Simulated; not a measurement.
Starting cell, SiS2 (space group I-42d):

```
CELL_PARAMETERS angstrom
     -2.75119     2.75119     4.30181
      2.75119    -2.75119     4.30181
      2.75119     2.75119    -4.30181
ATOMIC_POSITIONS crystal
  Si 0.75000 0.25000 0.50000
  Si 0.00000 0.00000 0.00000
  S  0.10019 0.12500 0.47519
  S  0.87500 0.35019 0.97519
  S  0.64981 0.62500 0.52481
  S  0.37500 0.89981 0.02481
```

In each cell atom 3 (S, nearest neighbour Si at 2.141 Å; its periodic images, 5.5 Å or more away, move with it) moves by s·(0.707, 0.707, 0.000) (along Cartesian [110]), the rest being held.

Computed with PBEsol (plane waves to 420 eV, PAW, scalar-relativistic). k mesh 7×7×7 (Γ-centred), Fermi-Dirac smearing 0.05 eV. Energies are smeared free energies. SiS2 was relaxed with its symmetry unable to fall. This is one of several known forms of SiS2; the measured ambient cells at hand have space group No. 72. The zero of ΔE is the undisplaced structure.

| s (Å) | ΔE (meV/cell) |
|---|---|
| -0.640 | 4606 |
| -0.512 | 2574 |
| -0.384 | 1265 |
| -0.256 | 493 |
| -0.128 | 108 |
| 0.000 | 0 |
| 0.128 | 86 |
| 0.256 | 308 |
| 0.384 | 629 |
| 0.512 | 1021 |
| 0.640 | withheld |

**Question.** Fit a polynomial form (powers 2, 3, 4) to the given rows and predict ΔE at s = 0.640.

**Answer.** Least squares on the 10 given rows: ΔE = (5749)·s² + (-5788)·s³ + (4346)·s⁴, in meV/cell with s in Å; root-mean-square residual 7.0 meV/cell. At 0.640 the fit gives 1567 meV/cell; the calculation gives 1467 meV/cell, so the extrapolation is off by 100 (+6.8 %). The quadratic term alone would give 2355 meV/cell.

(For displaced atoms, the force is minus the slope of the energy, and its curvature is a force constant, which sets phonon frequencies.)
